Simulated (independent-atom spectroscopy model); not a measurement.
# X-ray reflectivity of TiO₂ / SnO₂ / ZrO₂ / GaP / SiO₂

Calculated: specular X-ray reflectivity by Parratt recursion with Névot-Croce roughness and Henke factors; no beam divergence or background; θ is the grazing angle of incidence, not 2θ. Photon energy 17479.3 eV; layers from the top.

```
layer  density (g/cm³)  thickness (nm)  roughness of its top (nm)
 TiO₂             3.83            7.41                       0.57
 SnO₂             6.37            37.8                       0.37
 ZrO₂             5.08            13.6                       0.73
  GaP             3.63            4.15                       0.29
 SiO₂              2.2       substrate                        0.7
```

| θ (°) | log₁₀ R |
| --- | --- |
| 0.06 | -0.01 |
| 0.07 | -0.01 |
| 0.08 | -0.01 |
| 0.09 | -0.01 |
| 0.1 | -0.01 |
| 0.11 | -0.02 |
| 0.12 | -0.02 |
| 0.13 | -0.03 |
| 0.14 | -0.04 |
| 0.15 | -0.08 |
| 0.16 | -0.53 |
| 0.17 | -1.29 |
| 0.18 | -1.73 |
| 0.19 | -1.78 |
| 0.2 | -2.62 |
| 0.21 | -1.83 |
| 0.22 | -2.13 |
| 0.23 | -2.34 |
| 0.24 | -2.11 |
| 0.25 | -1.95 |
| 0.26 | -2.02 |
| 0.27 | -2.33 |
| 0.28 | -2.17 |
| 0.29 | -2.07 |
| 0.3 | -2.23 |
| 0.31 | -2.51 |
| 0.32 | -2.53 |
| 0.33 | -2.34 |
| 0.34 | -2.48 |
| 0.35 | -3.13 |
| 0.36 | -2.91 |
| 0.37 | -2.73 |
| 0.38 | -3.21 |
| 0.39 | -3.74 |
| 0.4 | -3.44 |
| 0.41 | -4.07 |
| 0.42 | -3.94 |
| 0.43 | -3.87 |
| 0.44 | -4.86 |
| 0.45 | -3.53 |

The reflectivity stays below one half from 0.16° on. Away from its ends the grid shows 8 minima deeper than 0.02 in log₁₀ R, and log₁₀ R is -3.5 at 0.45°. Above the critical angle this step would barely resolve the fastest fringes.
